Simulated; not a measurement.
The relaxed structure here is a generated cell of Zn: the first start was made by a random draw of sites in a space group, and the end was not matched to a known phase here, so it may be hypothetical. Known forms of Zn include space group No. 194.

A relaxed structure of Zn. Space group P6/mmm (No. 191). Method: PBEsol (plane waves to 420 eV, PAW, scalar-relativistic).

```xyz
4
Lattice="4.9261 0.0000 0.0000 -2.4630 4.2661 0.0000 0.0000 0.0000 2.8619" Properties=species:S:1:pos:R:3 pbc="T T T"
Zn     0.0000     0.0000     1.4309
Zn     2.4630     0.0000     0.0000
Zn    -1.2315     2.1330     0.0000
Zn     1.2315     2.1330     0.0000
```

For Zn, the volume per atom comes out as 15.04 Å³ and the density is 7.22 g/cm³. The band gap is zero (metallic) and the density of states at the Fermi level is about 0.22 states/eV/atom (0.05 eV Fermi–Dirac broadening, 11×11×16 k-mesh). The shortest distances comes out as Zn–Zn 2.46 Å. The k-mesh is 11×11×16.

Band energies at high-symmetry points (eV from the Fermi level; labels of this space group; no spin-orbit coupling), from −5 eV up to 1.8 eV:

| point | energies |
|---|---|
| Γ | -2.46 -2.35 -2.35 -0.27 -0.06 -0.06 |
| M | -3.44 -3.27 |
| K | 1.42 1.42 |
| A | -4.74 0.44 |
| L | -3.81 -3.18 -2.55 -2.10 -0.21 1.28 1.50 |
| H | -3.10 -2.76 -2.76 -1.68 -1.68 -1.42 |

No spin polarisation in the result.

The run could not lower the symmetry of its start; a shaken copy of this end point relaxes with PBEsol to P-1 (No. 2) at a tolerance of 0.01 Å, C2/m (No. 12) at 0.1 Å, 0.10 eV/atom lower.
